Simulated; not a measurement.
A plane-wave DFT run (scalar-relativistic PAW potentials unless the input names others): input and command.

```yaml
crystal:
  lattice:
    - [5.9493424054, 0.0, 0.0]
    - [0.0, 5.9493424054, 0.0]
    - [0.0, 0.0, 5.9493424054]
  atoms:
    - { symbol: Al, position: [0.0, 0.0, 0.0] }
    - { symbol: Tl, position: [0.5, 0.5, 0.0] }
    - { symbol: Tl, position: [0.5, 0.0, 0.5] }
    - { symbol: Tl, position: [0.0, 0.5, 0.5] }
    - { symbol: P, position: [0.7655189208, 0.7655189208, 0.2344810792] }
    - { symbol: P, position: [0.7655189208, 0.2344810792, 0.7655189208] }
    - { symbol: P, position: [0.2344810792, 0.7655189208, 0.7655189208] }
    - { symbol: P, position: [0.2344810792, 0.2344810792, 0.2344810792] }
basis:
  ecutwfc: 420
kpoints:
  mp_grid: { grid: [6, 6, 6] }
hamiltonian:
  xc: pbe
  hubbard: { sites: [{ species: Tl, l: f, u_eff: 30.0 }] }
scf:
  occupations: { method: gaussian, width: 0.1 }
  max_iter: 60
output:
  forces: true
  eigenvalues: true
  stress: true
```

```bash
dft run input.yaml --threads 2 --pin off --max-ram 5120MiB --backend cpu --events-out ev --progress --plain --runs-dir out
```

What will the program do with this input?

The program refuses it, because of a U on a shell that isn't there (hamiltonian.hubbard: not typed → {"sites": [{"species": "Tl", "l": "f", "u_eff": 30.0}]}). Without that key it is accepted.

Abridged log:
```
Error: inconsistent input (hamiltonian.hubbard.sites[].l, hamiltonian.hubbard.sites[].shell): hamiltonian.hubbard: the Tl pseudopotential carries no l=3 pseudo-atomic shell — pick an l its table provides
```

Cost: 1 run of about 0.006 core-minutes, on Intel Xeon Processor @ 2.50GHz (Skylake/Cascade Lake) (shared hosts).